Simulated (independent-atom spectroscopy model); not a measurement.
**X-ray reflectivity of TaN / Si**

Calculated: specular X-ray reflectivity by Parratt recursion with Névot-Croce roughness and Henke factors; no beam divergence or background; θ is the grazing angle of incidence, not 2θ. Photon energy 10000 eV; layers from the top.

```tsv
layer	density (g/cm³)	thickness (nm)	roughness of its top (nm)
TaN	12.43	8.23	0.95
Si	2.33	substrate	0.34
```

(θ (°), log₁₀ R): (0.100, -0.04), (0.150, -0.07), (0.200, -0.12), (0.250, -0.19), (0.300, -0.29), (0.350, -0.46), (0.400, -0.74), (0.450, -1.18), (0.500, -1.89), (0.550, -3.33), (0.600, -2.59), (0.650, -2.26), (0.700, -2.24), (0.750, -2.38), (0.800, -2.67), (0.850, -3.12), (0.900, -3.80), (0.950, -3.99), (1.000, -3.62), (1.050, -3.45), (1.100, -3.45), (1.150, -3.55), (1.200, -3.74), (1.250, -3.98), (1.300, -4.20), (1.350, -4.30), (1.400, -4.31), (1.450, -4.30), (1.500, -4.33), (1.550, -4.40), (1.600, -4.51), (1.650, -4.62), (1.700, -4.73), (1.750, -4.82), (1.800, -4.88), (1.850, -4.94), (1.900, -5.00), (1.950, -5.07), (2.000, -5.15), (2.050, -5.23), (2.100, -5.31), (2.150, -5.39), (2.200, -5.46), (2.250, -5.53), (2.300, -5.60), (2.350, -5.67), (2.400, -5.75), (2.450, -5.82), (2.500, -5.90), (2.550, -5.97)

The reflectivity stays below one half from 0.35° on. Away from its ends the grid shows 2 minima deeper than 0.02 in log₁₀ R, and log₁₀ R is -6.0 at 2.55°.
